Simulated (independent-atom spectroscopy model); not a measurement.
**Ion backscattering of Li₂Cr₃NiO₈**

Material: Li₂Cr₃NiO₈, density 4.375 g/cm³ (from a DFT-relaxed cell). Calculated for a thin film: kinematic factor at the mean atomic weight, Rutherford cross section in the laboratory frame with L'Ecuyer screening, area = atoms × cross section. Energy loss, isotope splitting and nuclear resonances are left out, resolution is ideal, and atoms about as light as the ion give no peak.

Conditions: 1 MeV ⁴He ions, scattering angle 120°.

```
energy (keV)  assignment  relative intensity  kinematic factor  cross section (b/sr)
         134          Li                0.65            0.1344                0.0514
         464           O                27.9            0.4635                 0.547
         793          Cr               100.0            0.7934                  5.23
         815          Ni                45.4            0.8147                  7.12
```
